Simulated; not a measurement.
TiSb (NiAs type, space group No. 194) at seven volumes, DFT-r²SCAN with PAW potentials, shape and atoms relaxed at each. One row is withheld.

```
V (Å³/atom)  P (GPa)
-----------  -------
20.046             ?
20.707          6.75
21.368          3.11
22.029         -0.01
22.690         -2.67
23.351         -4.95
24.011         -6.89
```

Problem. Fit the shown pressures and predict the withheld one.

Solution. Third-order Birch–Murnaghan: P = (3/2)B₀(x^(7/2) − x^(5/2))[1 + (3/4)(B′ − 4)(x − 1)] with x = (V₀/V)^(2/3). Least squares on the six rows gives V₀ = 22.027 Å³/atom, B₀ = 95.86 GPa, B′ = 4.23. At V = 20.046, x = 1.0648 and P = 11.03 GPa. The run itself gave 10.99 GPa.

Space group P6_3/mmc (NiAs type). The workflow started from an entry of the Crystallography Open Database (COD). Whether it is the stable phase at ambient conditions was not checked. Symmetry was held in the r²SCAN relaxation; its stability against distortions is not shown here. The run is not spin-polarised. Scalar-relativistic: spin–orbit coupling is off unless named, which matters more the heavier the elements.

Potentials: the later of the program's two PAW sets.
